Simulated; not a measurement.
LiZn in space group Fd-3m (No. 227; Li on 8a, Zn on 8b), PBE in a plane-wave PAW code, all energies at zero smearing, with the estimated change up to a 700 eV cutoff added, with one set of potentials and settings (totals compare only within such a set). Cell of 4 atoms (2 Li, 2 Zn): -7048.312 eV.

```tsv
element	reference phase	E (eV/atom)
Li	Fm-3m, 1 atoms in the cell	-204.6902
Zn	C2/m, 3 atoms in the cell	-3319.0295
```

Formation energy per atom, worked out: (-7048.312 − 2×(-204.6902) − 2×(-3319.0295))/4 = -0.218 eV/atom (-21 kJ per mol of atoms), at 0 K, without zero-point energy or fitted corrections.

The first step of the workflow began from a Materials Project structure, measured or hypothetical; the Crystallography Open Database files this formula in space group No. 227, but the cells were not matched. Whether it is the stable phase at ambient conditions was not checked. The PBE relaxation kept the symmetry of its start; its stability against distortions is not shown here. The references are the lowest solids computed at this level, not always the standard phases.

Potentials: the later of the program's two PAW sets.
